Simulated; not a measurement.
Input:

Input:
```yaml
crystal:
  lattice:
    - [-4.1822808173, 6.2772045566, 3.1027178716]
    - [4.1822808173, -6.2772045566, 3.1027178716]
    - [4.1822808173, 6.2772045566, -3.1027178716]
  atoms:
    - { symbol: Si, position: [0.3137188036, 0.3322955426, 0.518576739] }
    - { symbol: Si, position: [0.6862811964, 0.6677044574, 0.481423261] }
    - { symbol: Si, position: [0.3137188036, 0.7951420647, 0.981423261] }
    - { symbol: Si, position: [0.6862811964, 0.2048579353, 0.018576739] }
    - { symbol: Si, position: [0.8479798102, 0.002518729, 0.8454610812] }
    - { symbol: Si, position: [0.1520201898, 0.997481271, 0.1545389188] }
    - { symbol: Si, position: [0.6570576477, 0.002518729, 0.6545389188] }
    - { symbol: Si, position: [0.3429423522, 0.997481271, 0.3454610812] }
    - { symbol: B, position: [0.1491838606, 0.7235858515, 0.4255980091] }
    - { symbol: B, position: [0.8508161394, 0.2764141485, 0.5744019909] }
    - { symbol: B, position: [0.7979878424, 0.7235858515, 0.0744019909] }
    - { symbol: B, position: [0.2020121576, 0.2764141485, 0.9255980091] }
    - { symbol: B, position: [0.1152830773, 0.3920149524, 0.5018312694] }
    - { symbol: B, position: [0.8847169227, 0.6079850476, 0.4981687306] }
    - { symbol: B, position: [0.390183683, 0.6134518079, 0.9981687306] }
    - { symbol: B, position: [0.609816317, 0.3865481921, 0.0018312694] }
    - { symbol: B, position: [0.8847169227, 0.3865481921, 0.2767318751] }
    - { symbol: B, position: [0.1152830773, 0.6134518079, 0.7232681249] }
    - { symbol: B, position: [0.609816317, 0.6079850476, 0.2232681249] }
    - { symbol: B, position: [0.390183683, 0.3920149524, 0.7767318751] }
    - { symbol: B, position: [0.1537029398, 0.4803751026, 0.3234230329] }
    - { symbol: B, position: [0.8462970602, 0.5196248974, 0.6765769671] }
    - { symbol: B, position: [0.6569520697, 0.8302799069, 0.1765769671] }
    - { symbol: B, position: [0.3430479303, 0.1697200931, 0.8234230329] }
    - { symbol: B, position: [0.8462970602, 0.1697200931, 0.3266721627] }
    - { symbol: B, position: [0.1537029398, 0.8302799069, 0.6733278373] }
    - { symbol: B, position: [0.3430479303, 0.5196248974, 0.1733278373] }
    - { symbol: B, position: [0.6569520697, 0.4803751026, 0.8266721627] }
    - { symbol: B, position: [0.3404798088, 0.2713360156, 0.0691437932] }
    - { symbol: B, position: [0.6595201912, 0.7286639844, 0.9308562068] }
    - { symbol: B, position: [0.7021922223, 0.2713360156, 0.4308562068] }
    - { symbol: B, position: [0.2978077776, 0.7286639844, 0.5691437932] }
kpoints:
  mp_grid: { grid: [6, 6, 6] }
  band_path:
    path:
      - [[0.0, 0.0, 0.0], [0.5, -0.5, 0.5], [0.360977216, -0.360977216, 0.639022784]]  # Γ-X-F_0
      - [[-0.360977216, 0.360977216, 0.360977216], [0.0, 0.0, 0.0], [0.3110790144, 0.3110790144, -0.3110790144]]  # Σ_0-Γ-Λ_0
      - [[0.6889209856, -0.3110790144, 0.3110790144], [0.5, -0.5, 0.5]]  # G_0-X
      - [[0.0, 0.0, 0.0], [0.0, 0.5, 0.0], [0.25, 0.25, 0.25], [0.5, 0.0, 0.0], [0.0, 0.0, 0.0], [0.0, 0.0, 0.5], [0.25, 0.25, 0.25]]  # Γ-R-W-S-Γ-T-W
      - [VBM, CBM]
    npoints: 5
hamiltonian:
  xc: r2scan
  pseudopotentials: { kind: paw }
scf:
  n_extra_bands: 40
  convergence: { dr2_threshold: 0.0000000001 }
  occupations: { method: fixed }
checkpoint: { write: static.run }
output:
  forces: true
  stress: true
  eigenvalues: true
  cutoff_correction: 700 eV
  dos:
    e_range: [-15.0, 12.0]
    de: 0.05
    nscf_kmesh: { grid: [9, 9, 9] }
    projected: { site_lists: { cell: [B, Si] } }
```

Output (shortened):

```
Pseudopotential: Si, paw, valence charge 4
Pseudopotential: B, paw, valence charge 3
Functional definition: r2SCAN
Crystal: 32 atoms, lattice volume = 325.823 Å³
Basis set: ecut = 500 eV, 8235 PW (Γ), exchange–correlation on 240×240×240 points (64 copies of the dense FFT grid, shifted against one another)
Bands: 92, of which v1, the nominal top of the filled ones, is band 52 counted from 1 (51 counted from 0)
Symmetry: 8 space group operations
Space group: Imma (ITA 74), of the structure as read, at distance tolerance 6.9e-5 Å
k-points: 46 of 216
SCF iter   1: F=—  HF=-8870.669030 eV  |F-HF|=—  |Δ(HF+E_count)|=         —  Δρ=7.50e-3  dr2=5.60e-1  dr2_τ=3.41e0  ethr=1.77e-3  ⟨swp⟩=5.1  Hψ=15969  notcnv=0  defer=1734
preconditioner: auto → Resta (q_TF=auto, 2.255 Å⁻¹)
SCF iter   2: F=—  HF=-8871.222095 eV  |F-HF|=—  |Δ(HF+E_count)|=   5.53e-1  Δρ=4.61e-3  dr2=8.55e-2  dr2_τ=1.06e-3  ethr=5.38e-4  ⟨swp⟩=2.0  Hψ=7380  notcnv=0  defer=1734
SCF iter   3: F=—  HF=-8871.213617 eV  |F-HF|=—  |Δ(HF+E_count)|=   8.48e-3  Δρ=1.23e-3  dr2=3.31e-3  dr2_τ=1.78e-4  ethr=8.22e-5  ⟨swp⟩=2.9  Hψ=4206  notcnv=0  defer=1748
SCF iter   4: F=—  HF=-8871.214178 eV  |F-HF|=—  |Δ(HF+E_count)|=   5.61e-4  Δρ=2.14e-4  dr2=1.16e-4  dr2_τ=5.59e-6  ethr=3.18e-6  ⟨swp⟩=2.0  Hψ=4600  notcnv=0  defer=1748
SCF iter   5: F=—  HF=-8871.214242 eV  |F-HF|=—  |Δ(HF+E_count)|=   6.45e-5  Δρ=3.84e-5  dr2=5.07e-6  dr2_τ=2.63e-7  ethr=1.12e-7  ⟨swp⟩=2.0  Hψ=4840  notcnv=0  defer=1747
SCF iter   6: F=—  HF=-8871.214324 eV  |F-HF|=—  |Δ(HF+E_count)|=   8.17e-5  Δρ=9.60e-6  dr2=3.37e-7  dr2_τ=2.06e-8  ethr=4.87e-9  ⟨swp⟩=2.0  Hψ=6214  notcnv=0  defer=1717
SCF iter   7: F=—  HF=-8871.214324 eV  |F-HF|=—  |Δ(HF+E_count)|=   1.11e-7  Δρ=2.30e-6  dr2=1.95e-8  dr2_τ=8.34e-10  ethr=3.24e-10  ⟨swp⟩=2.0  Hψ=4723  notcnv=0  defer=1717
SCF iter   8: F=—  HF=-8871.214324 eV  |F-HF|=—  |Δ(HF+E_count)|=   7.37e-9  Δρ=6.37e-7  dr2=1.72e-9  dr2_τ=1.20e-10  ethr=1.87e-11  ⟨swp⟩=2.0  Hψ=4851  notcnv=0  defer=1717
SCF iter   9: F=-8871.214324 eV  HF=-8871.214324 eV  |F-HF|=3.82e-11  |Δ(HF+E_count)|=  3.02e-10  Δρ=1.51e-7  dr2=7.56e-11  dr2_τ=3.28e-12  ethr=1.00e-12  ⟨swp⟩=15.2  Hψ=33994  notcnv=0
SCF 1 converged in 9 iterations: F = -8871.214324 eV  dr2 = 7.56e-11
NSCF: frozen V_eff on 46 k-points
NSCF: frozen V_eff on 46 k-points
NSCF: frozen V_eff on 41 k-points
NSCF: frozen V_eff on 5 k-points
NSCF: frozen V_eff on 14 k-points
NSCF: frozen V_eff on 8 k-points
NSCF: frozen V_eff on 5 k-points
NSCF: frozen V_eff on 7 k-points
NSCF: frozen V_eff on 7 k-points
NSCF: frozen V_eff on 4 k-points
NSCF: frozen V_eff on 10 k-points
NSCF: frozen V_eff on 4 k-points
NSCF: frozen V_eff on 1 k-points
NSCF: frozen V_eff on 65 k-points
NSCF: frozen V_eff on 125 k-points
SCF converged after 9 iterations
Free energy (F): -8871.214324 eV
Harris-Foulkes:  -8871.214324 eV  (|F-HF|=3.82e-11)
Internal energy: -8871.214324 eV  (E = F + TS)
E sigma→0 (E₀):  -8871.214324 eV
Estimated correction to a cutoff of 700 eV: -0.013889 eV
Fermi energy:    7.070257 eV
--- Per-component energies (eV) ---
  E_band       = 165.609413
  E_kinetic    = 1512.225548
  E_local      = -1495.203958  (includes V_loc(G=0)·N_el)
  E_nonlocal   = 468.696202
  E_hartree    = 550.026910
  E_xc         = -1171.537272
  E_vxc        = -1396.284631  (∫ρ·V_xc dr)
  E_paw        = -6077.075178  (= ΣΔE_a)
  E_vpaw       = -86.726467  (= ΣTr[D̂ρ^β])
  E_aug_tail   = -0.000001  (compensation charges beyond the density's cutoff)
  E_vtau       = 62.848853  (kinetic-family band-sum trace: ∫τ·v_τ [+ j·A + Jᵃ·Aᵃ] dr)
  E_ewald      = -2657.292502
  E_core_change = -1.054073  (= ΣΔE_core)
  E_smearing   =  0.000000  (= −TS)
  E_closure    = 0.000000  (closes the sum)
  Σ components = -8871.214324   (vs F -8871.214324, Δ=0.00e0)
  [band-id]    e_kinetic+e_local+e_nonlocal+2·e_hartree+e_vxc+e_vpaw+e_augmentation_tail+e_vtau = 165.609366   (vs E_band 165.609413, Δ=-4.72e-5)
--- Forces (eV/Å), atoms counted from 1 ---
  atom   1  Si    -0.00336676     0.00000000     0.00213892
  atom   2  Si     0.00336676     0.00000000    -0.00213892
  atom   3  Si     0.00336676     0.00000000     0.00213892
  atom   4  Si    -0.00336676     0.00000000    -0.00213892
  atom   5  Si     0.00000000    -0.00463009     0.00007013
  atom   6  Si     0.00000000     0.00463009    -0.00007013
  atom   7  Si     0.00000000     0.00463009     0.00007013
  atom   8  Si     0.00000000    -0.00463009    -0.00007013
  atom   9  B      0.00000000     0.00214008    -0.00133142
  atom  10  B      0.00000000    -0.00214008     0.00133142
  atom  11  B      0.00000000    -0.00214008    -0.00133142
  atom  12  B      0.00000000     0.00214008     0.00133142
  atom  13  B      0.00283533     0.00290894     0.00003632
  atom  14  B     -0.00283533    -0.00290894    -0.00003632
  atom  15  B     -0.00283533    -0.00290894     0.00003632
  atom  16  B      0.00283533     0.00290894    -0.00003632
  atom  17  B      0.00283533    -0.00290894    -0.00003632
  atom  18  B     -0.00283533     0.00290894     0.00003632
  atom  19  B     -0.00283533     0.00290894    -0.00003632
  atom  20  B      0.00283533    -0.00290894     0.00003632
  atom  21  B      0.00204138    -0.00040529     0.00215896
  atom  22  B     -0.00204138     0.00040529    -0.00215896
  atom  23  B     -0.00204138     0.00040529     0.00215896
  atom  24  B      0.00204138    -0.00040529    -0.00215896
  atom  25  B      0.00204138     0.00040529    -0.00215896
  atom  26  B     -0.00204138    -0.00040529     0.00215896
  atom  27  B     -0.00204138    -0.00040529    -0.00215896
  atom  28  B      0.00204138     0.00040529     0.00215896
  atom  29  B      0.00000000    -0.00256116     0.00177954
  atom  30  B      0.00000000     0.00256116    -0.00177954
  atom  31  B      0.00000000     0.00256116     0.00177954
  atom  32  B      0.00000000    -0.00256116    -0.00177954
  max |Σ_I F_I| component: 9.11e-18 eV/Å
--- Stress (GPa, compression-positive) ---
       -0.011941       0.000000       0.000000
        0.000000       0.008788       0.000000
        0.000000       0.000000      -0.013110
  P = ⅓ Tr σ = -0.0054 GPa (-0.054 kbar)
--- Band table (eV; the first three rows and the last of 46) ---
  k-point 0: bands = ["-8.3664", "-7.8448", "-4.6652", "-4.4226", "-4.4052", "-4.3579", "-4.0341", "-3.8035", "-3.3435", "-2.9299", "-2.8087", "-1.8675", "-1.5018", "-0.9920", "-0.6020", "0.4337", "0.4467", "0.4658", "0.4812", "0.9524", "1.0211", "1.4995", …
  k-point 1: bands = ["-8.3340", "-7.8826", "-4.6242", "-4.5786", "-4.4900", "-4.3538", "-3.8820", "-3.8635", "-3.3227", "-3.0124", "-2.4863", "-1.6903", "-1.4713", "-0.8537", "-0.5337", "-0.0889", "0.2540", "0.2661", "0.6274", "0.7827", "1.1589", "1.2389", …
  k-point 2: bands = ["-8.2438", "-7.9836", "-4.7611", "-4.7278", "-4.3923", "-4.2755", "-3.9996", "-3.9358", "-3.1032", "-2.9902", "-2.0030", "-1.5230", "-1.1903", "-0.5485", "-0.4864", "-0.3006", "-0.2541", "0.1023", "0.2671", "0.5702", "0.7274", "1.0259", …
  k-point 45: bands = ["-8.2608", "-7.8985", "-5.5015", "-4.9014", "-4.4361", "-3.9166", "-3.7681", "-3.3560", "-3.2505", "-2.3834", "-1.6983", "-1.5133", "-1.0297", "-0.9842", "-0.5770", "-0.4396", "-0.2760", "0.1701", "0.2113", "0.2462", "0.2681", "0.3150", …
```

Cost: very roughly 10 core-minutes on shared cores.

The workflow started from a Materials Project entry (that database holds measured and hypothetical structures alike); the Crystallography Open Database copy checked does not list it. Its standing as an ambient phase is unchecked. The cell was relaxed with r²SCAN under the symmetry of its start; its stability against distortions is not shown here.

Potentials: the later of the program's two PAW sets.

The program is a plane-wave DFT code.
